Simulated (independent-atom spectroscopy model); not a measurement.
X-ray reflectivity of Pd / GaN / GaAs

Calculated: specular X-ray reflectivity by Parratt recursion with Névot-Croce roughness and Henke factors; no beam divergence or background; θ is the grazing angle of incidence, not 2θ. Photon energy 8047.8 eV; layers from the top.

| layer | density (g/cm³) | thickness (nm) | roughness of its top (nm) |
| --- | --- | --- | --- |
| Pd | 10.79 | 6.4 | 0.33 |
| GaN | 6.08 | 1.95 | 0.23 |
| GaAs | 5.32 | substrate | 0.5 |

```csv
θ (°),log₁₀ R
0.1,-0.02
0.15,-0.03
0.2,-0.04
0.25,-0.05
0.3,-0.08
0.35,-0.20
0.4,-0.32
0.45,-0.47
0.5,-0.66
0.55,-0.89
0.6,-1.16
0.65,-1.48
0.7,-1.84
0.75,-2.24
0.8,-2.56
0.85,-2.64
0.9,-2.57
0.95,-2.50
1,-2.47
1.05,-2.48
1.1,-2.53
1.15,-2.62
1.2,-2.74
1.25,-2.89
1.3,-3.09
1.35,-3.34
1.4,-3.63
1.45,-3.89
1.5,-3.96
1.55,-3.82
1.6,-3.67
1.65,-3.56
1.7,-3.50
1.75,-3.50
1.8,-3.54
1.85,-3.62
1.9,-3.75
1.95,-3.94
2,-4.20
2.05,-4.55
```

The reflectivity stays below one half from 0.4° on. Away from its ends the grid shows 2 minima deeper than 0.02 in log₁₀ R, and log₁₀ R is -4.6 at 2.05°.
